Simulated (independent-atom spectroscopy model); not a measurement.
k-ratios are calculated against notional pure-element standards by Monte Carlo with 8000 tracks; absorption is included, secondary fluorescence is not, and H to Be give no line.

Question: At 25 keV and take-off angle 52.5° a compound of density 7.118 g/cm³ gives the k-ratios Mn Kα 0.278, Ga Kα 0.343, Ge Lα 0.135. It holds only these elements. What is its simplest formula?

Answer: The composition follows by iterating the matrix correction: MnGaGe, with mass fractions Mn 27.9 %, Ga 35.3 %, Ge 36.8 %. The matrix corrections, mass fraction over k-ratio, are Mn 1.00, Ga 1.03, Ge 2.73; the escaping fractions of the generated X-rays are Mn 0.94, Ga 0.97, Ge 0.20.

Run: 0.79 s of CPU time on 1 thread of Intel(R) Xeon(R) Processor @ 2.60GHz (shared host), peak memory 0.87 GiB. The time includes the standards where they had not yet been cached.
